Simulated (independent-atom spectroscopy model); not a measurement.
Simulated ion backscattering from a thin film (Rutherford cross sections with L'Ecuyer screening, mean atomic weights, no energy loss or resonances); ideal resolution, and atoms about as light as the ion give no peak. Conditions: 2.3 MeV ⁴He ions, scattering angle 165°.

Q: Which composition gives this spectrum?

| energy (keV) | relative intensity |
| --- | --- |
| 842 | 0.63 |
| 1473 | 3.1 |
| 2043 | 100.0 |

In this model the signal per atom, relative to the largest, is 0.0189 for the peak at 842, 0.0940 for the peak at 1473, 1.00 for the peak at 2043.

A. Cs₂Cl₃O
B. Cs₆Cl₄O
C. Cs₃ClO
D. Cs₂Cl₃O₃

A: C. Assignments: 842 O, 1473 Cl, 2043 Cs. Intensity over signal per atom gives O 0.63/0.0189 ≈ 33, Cl 3.1/0.0940 ≈ 33, Cs 100.0/1.00 ≈ 100, in the ratio 1 : 1 : 3.
